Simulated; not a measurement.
## A decomposition energy, worked out: HfBr5

The calculation used an electronic-structure code, DFT PBE, scalar-relativistic, plane waves, PAW. Settings: cutoff 420 eV, Γ-centred meshes spaced at most about 0.3 Å⁻¹, and about 0.25 Å⁻¹ or finer for metals (2π included), Gaussian smearing. No spin polarisation.

Formation energies are uncorrected and refer to the elements' standard structures at the same level. The references include crystalline Br.

All energies are static (0 K, no zero-point motion). No dispersion correction is applied, so the spacing and binding between layers, chains or molecules are poorly described (HfBr5 P-62m, HfBr4 Pa-3). Spin–orbit coupling, which can matter for Hf, is left out. In HfBr5 P-62m an odd number of electrons in the primitive cell allows no gap without spin; a larger cell or a magnetic state could open one. A magnetic state wasn't ruled out in cells without spin, among them HfBr5 P-62m. The reference form of Br is held partly by dispersion forces, which this level lacks.

A trial structure of HfBr5 (reached from: Mg5In type (P-62m); relaxed: space group P-62m (No. 189), a = 8.877 Å, c = 3.286 Å) has a formation energy of -0.792 eV/atom. At its composition the lowest mixture among the elements and 2 reference phases computed alike (others may be missing) consists of these:

| phase | source | ΔE_f (eV/atom) |
| --- | --- | --- |
| Br2 (solid) | element | 0.000 |
| HfBr4 (Pa-3) | Materials Project | -1.379 |

Task: Write the balanced decomposition and find its energy per atom, per formula unit and per mole of formula units.

Result: Balancing Hf and Br gives 2 HfBr5 → Br2 + 2 HfBr4. The left side holds 12 atoms, and the products take 2/12 (Br2) and 10/12 (HfBr4) of them. The mixture therefore lies at 2/12 × (0.000) + 10/12 × (-1.379) = -1.149 eV/atom. The reaction energy is -1.149 − (-0.792) = -0.357 eV/atom. Times 6 atoms that is -2.142 eV per HfBr5, and times 96.485 it is -207 kJ per mole of HfBr5. Decomposition is downhill, so the trial structure is unstable against this mixture.
